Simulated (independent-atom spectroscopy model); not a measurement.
**Electron backscattering and penetration of MnBr₂**

Material: MnBr₂, density 4.559 g/cm³ (from a cell in the Crystallography Open Database). Monte Carlo simulation with 6000 electron tracks, free-atom Dirac elastic cross sections and the Joy-Luo stopping power; no straggling, secondaries or channelling.

Beam tilt 70° from the normal.

```csv
beam (keV),backscatter coefficient,mean exit energy / beam energy,depth holding 99 % of tracks (nm),median deposition depth (nm),radius holding 90 % of exits (nm)
2,0.56,0.76,49,10,31
3,0.58,0.78,88,19,56
10,0.59,0.81,580,140,350
```

Run: 0.23 s of CPU time on 1 thread of Intel(R) Xeon(R) Processor @ 2.60GHz (shared host), peak memory 0.87 GiB.
